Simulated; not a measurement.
**Al3Ga: what symmetry allows forces and stress to be**

```
CELL_PARAMETERS angstrom
4.00191 0.00000 0.00000
0.00000 4.36216 0.00000
0.00000 0.00000 4.00191
ATOMIC_POSITIONS crystal
Al 0.50000 0.52789 0.00000
Al 0.00000 0.52789 0.50000
Al 0.50000 0.93671 0.50000
Ga 0.00000 0.00751 0.00000
```

All numbers below come from an electronic-structure code, DFT PBEsol, scalar-relativistic, plane waves, PAW.

Settings: cutoff 420 eV, Γ-centred mesh 10×8×10 on the computed 4-atom cell, Gaussian smearing of 0.10 eV; no spin polarisation.

This distorted cell has space group P4mm, with 8 operations.

Q: Without a calculation: in which directions can each atom feel a force?

A: A force must be left unchanged by every operation that keeps its atom in place, so it lies in the space that those operations leave fixed. Atoms that the group maps onto each other feel forces of one size.
```tsv
atom	site symmetry	operations at the site	equivalent to atom	allowed force (Cartesian)
Al1	2mm.	4	1	along (0.00, 1.00, 0.00)
Al2	2mm.	4	1	along (0.00, 1.00, 0.00)
Al3	4mm	8	3	along (0.00, 1.00, 0.00)
Ga4	4mm	8	4	along (0.00, 1.00, 0.00)
```

That leaves 3 independent force components of 12, tied by 1 condition that the forces sum to zero, so 2 remain. A relaxation in this cell that keeps the symmetry moves the atoms in these directions alone.

Q: And the stress tensor?

A: It must be invariant under the point group, which leaves 2 independent components: yz, xz, xy vanish; xx = zz.

Q: Do the computed values obey this?

A: Yes. Forces (eV/Å):
```
Al1  0.000 -0.888  0.000
Al2  0.000 -0.888  0.000
Al3  0.000  1.216  0.000
Ga4  0.000  0.560  0.000
```

Stress (GPa, compression positive, xx yy zz yz xz xy): -1.39 -1.77 -1.39 0.00 0.00 0.00. The program imposes the same operations on density, forces and stress, so this confirms the analysis and is no independent test of the calculation.

The PBEsol single point behind this (4 atoms in its input) took 27 s of wall time on one thread (processor not recorded). The program was a development build.
